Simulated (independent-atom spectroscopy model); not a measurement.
Line intensities are computed for a thin foil, without absorption or detector efficiency. Only a fixed set of main lines is modelled (Kα, Kβ; from Sc Lℓ, Lη, Lα, Lβ1-4,6,15, Lγ1-3; from Gd Mα and Mβ, which are rough), and Siegbahn partners within 80 eV are merged at their weighted mean. Lines under 0.5 % are left out. Conditions: 80 keV beam, spectrum up to 10 keV.

Question: Which composition gives this spectrum?

```csv
energy (keV),relative intensity
1.773,29.9
1.834,9.4
2.016,1.5
2.293,38.8
2.307,100.0
2.395,13.9
2.464,6.2
2.467,3.1
2.518,1.3
7.387,0.67
8.391,14.3
9.525,0.94
9.672,6.3
9.819,1.2
9.960,2.5
```

In this model the signal per atom, relative to the largest, is 1.00 for the peak at 1.773, 0.648 for the peak at 2.293, 0.557 for the peak at 2.307.

A. MoW₂S₆
B. MoWS₄
C. Mo₃WS₈
D. Mo₂WS₆

Answer: D. Assignments: 1.773 W Mα1,2, 1.834 W Mβ, 2.016 Mo Lℓ, 2.293 Mo Lα1,2, 2.307 S Kα1,2, 2.395 Mo Lβ1, 2.464 S Kβ1,3, 2.467 Mo Lβ3,4, 2.518 Mo Lβ2,15, 7.387 W Lℓ, 8.391 W Lα1,2, 9.525 W Lβ4, 9.672 W Lβ1, 9.819 W Lβ3, 9.960 W Lβ2,15. Intensity over signal per atom gives W 29.9/1.00 ≈ 30, Mo 38.8/0.648 ≈ 60, S 100.0/0.557 ≈ 180, in the ratio 1 : 2 : 6.
